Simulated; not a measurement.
Input:

Input:
```yaml
crystal:
  lattice:
    - [2.9592340127, 0.0, 0.0]
    - [0.0, 2.9592340127, 0.0]
    - [0.0, 0.0, 2.9592340127]
  atoms:
    # started spin-polarised, with a moment on each site (values not shown)
    - { symbol: Cr, position: [0.0, 0.0, 0.0] }
    - { symbol: Cr, position: [0.5, 0.5, 0.5] }
kpoints:
  mp_grid: { grid: [14, 14, 14] }
  band_path:
    path:
      - [[0.0, 0.0, 0.0], [0.0, 0.5, 0.0], [0.5, 0.5, 0.0], [0.0, 0.0, 0.0], [0.5, 0.5, 0.5], [0.0, 0.5, 0.0]]  # Γ-X-M-Γ-R-X
      - [[0.5, 0.5, 0.5], [0.5, 0.5, 0.0]]  # R-M
    npoints: 18
hamiltonian:
  xc: r2scan
  pseudopotentials: { kind: paw }
magnetization: { spin_polarized: true }
scf:
  n_extra_bands: 11
  convergence: { dr2_threshold: 0.0000000001 }
  occupations: { method: gaussian, width: 0.1 }
checkpoint: { write: metal.run }
output:
  forces: true
  stress: true
  eigenvalues: true
  cutoff_correction: 700 eV
  dos:
    e_range: [-15.0, 12.0]
    de: 0.05
    nscf_kmesh: { grid: [21, 21, 21] }
    projected: { site_lists: { cell: [Cr] } }
```

Output (shortened):

```
Pseudopotential: Cr, paw, valence charge 14
Functional definition: r2SCAN
Crystal: 2 atoms, lattice volume = 25.914 Å³
Basis set: ecut = 500 eV, 691 PW (Γ), exchange–correlation on 96×96×96 points (64 copies of the dense FFT grid, shifted against one another)
Bands: 25, of which v1, the nominal top of the filled ones, is band 14 counted from 1 (13 counted from 0)
Symmetry: 48 space group operations
Space group: Pm-3m (ITA 221), of the structure as read, at distance tolerance 3.0e-5 Å
k-points: 120 of 2744
Starting magnetic order: antiferromagnet; a translation exchanges its spin sublattices: spin-degenerate at every k-point
spin-down is spin-up translated by (0.5, 0.5, 0.5) …
SCF iter   1: F=—  HF=-6767.850810 eV  |F-HF|=—  |Δ(HF+E_count)|=         —  Δρ=1.01e-1 (↑1.01e-1 ↓1.01e-1)  dr2=8.31e0  dr2_τ=3.72e-2  dr2_m=1.94e-1  M=0.000 μB ∫|m|=4.410 μB  β_m=0.30  ethr=3.10e-3  ⟨swp⟩=4.8  Hψ=10680  notcnv=0  defer=1
Mixer restart at iter 1: flushing history
preconditioner: auto → none
SCF iter   2: F=—  HF=-6765.735411 eV  |F-HF|=—  |Δ(HF+E_count)|=    2.12e0  Δρ=5.40e-2 (↑5.40e-2 ↓5.40e-2)  dr2=2.64e0  dr2_τ=2.39e-2  dr2_m=1.97e-2  M=0.000 μB ∫|m|=4.650 μB  β_m=0.30  ethr=3.10e-3  ⟨swp⟩=2.4  Hψ=6056  notcnv=0  defer=556  κ⁻¹=1.0e0(r=1)
SCF iter   3: F=—  HF=-6765.396840 eV  |F-HF|=—  |Δ(HF+E_count)|=   3.39e-1  Δρ=2.23e-2 (↑2.23e-2 ↓2.23e-2)  dr2=1.56e-1  dr2_τ=5.68e-3  dr2_m=5.03e-2  M=0.000 μB ∫|m|=4.874 μB  β_m=0.30  ethr=3.10e-3  ⟨swp⟩=2.4  Hψ=5593  notcnv=0  defer=556  κ⁻¹=1.4e-2(r=2)
SCF iter   4: F=—  HF=-6765.425163 eV  |F-HF|=—  |Δ(HF+E_count)|=         —  Δρ=2.46e-2 (↑2.46e-2 ↓2.46e-2)  dr2=2.79e-2  dr2_τ=5.18e-3  dr2_m=1.23e-1  M=0.000 μB ∫|m|=5.212 μB  β_m=0.30  ethr=5.56e-4  ⟨swp⟩=2.6  Hψ=5215  notcnv=0  defer=562
Mixer restart at iter 4: flushing history
SCF iter   5: F=—  HF=-6765.415181 eV  |F-HF|=—  |Δ(HF+E_count)|=   9.98e-3  Δρ=1.59e-2 (↑1.59e-2 ↓1.59e-2)  dr2=8.40e-3  dr2_τ=1.50e-3  dr2_m=5.37e-2  M=0.000 μB ∫|m|=5.202 μB  β_m=0.30  ethr=9.96e-5  ⟨swp⟩=2.1  Hψ=4487  notcnv=0  defer=552  κ⁻¹=1.0e0(r=1)
SCF iter   6: F=—  HF=-6765.424881 eV  |F-HF|=—  |Δ(HF+E_count)|=   9.70e-3  Δρ=8.09e-3 (↑8.09e-3 ↓8.09e-3)  dr2=7.33e-4  dr2_τ=3.90e-4  dr2_m=1.50e-2  M=0.000 μB ∫|m|=5.274 μB  β_m=0.30  ethr=3.00e-5  ⟨swp⟩=2.0  Hψ=5464  notcnv=0  defer=552  κ⁻¹=1.3e-1(r=2)
SCF iter   7: F=—  HF=-6765.428902 eV  |F-HF|=—  |Δ(HF+E_count)|=   4.02e-3  Δρ=2.36e-3 (↑2.36e-3 ↓2.36e-3)  dr2=6.95e-4  dr2_τ=4.39e-5  dr2_m=1.05e-3  M=0.000 μB ∫|m|=5.345 μB  β_m=0.30  ethr=2.62e-6  ⟨swp⟩=2.0  Hψ=5648  notcnv=0  defer=552  κ⁻¹=3.5e-3(r=3)
SCF iter   8: F=—  HF=-6765.428362 eV  |F-HF|=—  |Δ(HF+E_count)|=   5.39e-4  Δρ=1.28e-3 (↑1.28e-3 ↓1.28e-3)  dr2=1.97e-4  dr2_τ=1.28e-5  dr2_m=3.05e-4  M=0.000 μB ∫|m|=5.363 μB  β_m=0.30  ethr=2.48e-6  ⟨swp⟩=2.3  Hψ=3696  notcnv=0  defer=552  κ⁻¹=1.6e-3(r=4)
SCF iter  16: F=-6765.428425 eV  HF=-6765.428425 eV  |F-HF|=5.46e-12  |Δ(HF+E_count)|=  1.00e-11  Δρ=1.93e-7 (↑1.93e-7 ↓1.93e-7)  dr2=1.27e-11  dr2_τ=3.87e-13  dr2_m=3.87e-12  M=0.000 μB ∫|m|=5.390 μB  ethr=1.00e-12  ⟨swp⟩=6.0  Hψ=12889  notcnv=0
SCF 1 converged in 16 iterations: F = -6765.428425 eV  dr2 = 1.27e-11
Stability not checked (another_mixer)
NSCF: frozen V_eff on 110 k-points
spin-down is spin-up translated by (0.5, 0.5, 0.5) …
NSCF: frozen V_eff on 286 k-points
spin-down is spin-up translated by (0.5, 0.5, 0.5) …
SCF converged after 16 iterations
Magnetization: 0.0000 μB (14.0000 up, 14.0000 down)
Absolute magnetization: 5.3895 μB (∫|ρ↑−ρ↓|, with the PAW one-centre terms)
Spin contamination: 2.0293 ħ² per cell (⟨S²⟩ above its minimum at these occupations)
Per-site moments (μB) at R_I (Å): [(-2.496427198771127, 1.0571433801807293), (2.496427198771127, 1.0571433801807293)]
Free energy (F): -6765.428425 eV
Harris-Foulkes:  -6765.428425 eV  (|F-HF|=5.46e-12)
Internal energy: -6765.427122 eV  (E = F + TS)
E sigma→0 (E₀):  -6765.427774 eV
Entropy (-TS):   -0.001303 eV (-0.652 meV/atom)
Estimated correction to a cutoff of 700 eV: -0.003793 eV
Fermi energy:    17.359315 eV
--- Per-component energies (eV) ---
  E_band       = -380.223388
  E_kinetic    = 684.001040
  E_local      = -2560.262327  (includes V_loc(G=0)·N_el)
  E_nonlocal   = 161.755840
  E_hartree    = 1103.276618
  E_xc         = -274.481990
  E_vxc        = -399.289690  (∫ρ·V_xc dr)
  E_paw        = -2408.301005  (= ΣΔE_a)
  E_vpaw       = -498.313217  (= ΣTr[D̂ρ^β])
  E_aug_tail   = 0.000389  (compensation charges beyond the density's cutoff)
  E_vtau       = 25.331121  (kinetic-family band-sum trace: ∫τ·v_τ [+ j·A + Jᵃ·Aᵃ] dr)
  E_ewald      = -3470.871032
  E_core_change = -0.544655  (= ΣΔE_core)
  E_smearing   = -0.001303  (= −TS)
  E_closure    =  0.000000  (closes the sum)
  Σ components = -6765.428425   (vs F -6765.428425, Δ=0.00e0)
  [band-id]    e_kinetic+e_local+e_nonlocal+2·e_hartree+e_vxc+e_vpaw+e_augmentation_tail+e_vtau = -380.223608   (vs E_band -380.223388, Δ=-2.20e-4)
--- Forces (eV/Å), atoms counted from 1 ---
  atom   1  Cr     0.00000000     0.00000000     0.00000000
  atom   2  Cr     0.00000000     0.00000000     0.00000000
  max |Σ_I F_I| component: 0.0 eV/Å
--- Stress (GPa, compression-positive) ---
        0.000843       0.000000       0.000000
        0.000000       0.000843       0.000000
        0.000000       0.000000       0.000843
  P = ⅓ Tr σ = 0.0008 GPa (0.008 kbar)
--- Band table (eV; the first three rows and the last of 240) ---
  k-point 0 ↑: bands = ["-58.7153", "-55.3599", "-28.8129", "-28.8129", "-28.8129", "-25.4109", "-25.4109", "-25.4109", "8.9693", "13.2097", "13.2097", "15.7881", "15.7881", "15.7881", "18.9407", "18.9407", "20.4732", "20.4732", "20.4732", "26.9948", …
  k-point 1 ↑: bands = ["-58.7146", "-55.3596", "-28.8180", "-28.8117", "-28.8117", "-25.4182", "-25.4113", "-25.4113", "9.0762", "13.2597", "13.2598", "15.7684", "15.7684", "15.8096", "18.8744", "18.9625", "20.3379", "20.3379", "20.4451", "26.4562", …
  k-point 2 ↑: bands = ["-58.7126", "-55.3589", "-28.8322", "-28.8084", "-28.8084", "-25.4386", "-25.4125", "-25.4125", "9.3913", "13.3966", "13.4061", "15.7138", "15.7138", "15.8712", "18.6815", "19.0187", "19.9956", "19.9956", "20.3647", "25.2195", …
  k-point 119 ↓: bands = ["-58.6806", "-55.3329", "-28.8927", "-28.8927", "-28.8927", "-25.5303", "-25.5303", "-25.5303", "13.9186", "13.9186", "13.9186", "15.9500", "15.9500", "15.9500", "17.6380", "17.6380", "20.4593", "20.4593", "26.5003", "26.5003", …
```

Cost: around 30 core-seconds (rough) on shared cores.

Space group Im-3m (bcc (W type)). Symmetry was held in the r²SCAN relaxation, as lowered by the spin order. The run started spin-polarised and ended antiferromagnetic, an order chosen from 4 collinear starts compared on coarse meshes (ties went to the first, and starts can fall back to one state), not a proven ground state. Textbook magnetic order: a spin-density-wave antiferromagnet. Other orbital occupations within this spin state were not tried. For itinerant 3d metals, meta-GGAs of the SCAN family and hybrids are commonly reported to give too large moments. Point labels and valley counts follow the cell and symmetry of the run, lower than the named group.

Potentials: the later of the program's two PAW sets.

The program is a plane-wave DFT code.
